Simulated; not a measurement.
**Two-dimensional Sc₂H₂NO₂, first-principles data**

Sc2H2NO2:
```xyz
7
Lattice="3.2211 0.0000 0.0000 -1.6106 2.7896 0.0000 0.0000 0.0000 40.0000" Properties=species:S:1:pos:R:3 pbc="T T F"
H      0.0000     1.8597    16.5695
O      0.0000     1.8597    17.5401
Sc     1.6106     0.9299    18.7699
N      0.0000     0.0000    20.0000
Sc     0.0000     1.8597    21.2301
O      1.6106     0.9299    22.4599
H      1.6106     0.9299    23.4305
```
Free-standing layer in the xy plane with vacuum along z and no interaction between images.

Method: DFT-PBE with PAW potentials. Lattice and atoms are relaxed at this level; other levels are named.

Structure:

- In-plane lattice = a = 3.221 Å
- Distance between the outermost nuclei = 6.86 Å

Electronic structure:

* **Electronic character**: metallic
* **Work function**: 2.04 eV

Phonons:

* **Highest zone-centre frequency**: 3638 cm⁻¹
* **Dynamical stability at Γ**: no clearly imaginary mode

Space group P-3m1 (M2XT2 MXene (fcc sites)-type). The layer was typed in or built on a layer type; whether it exists free-standing was not checked. The cell was relaxed with PBE under the symmetry of its start. The workflow began spin-polarised and lost its moments. As this level gives no gap, phonon frequencies hold no LO–TO term and depend on the k-mesh and smearing (Fermi–Dirac, 0.1 eV here).

Potentials: the later of the program's two PAW sets.
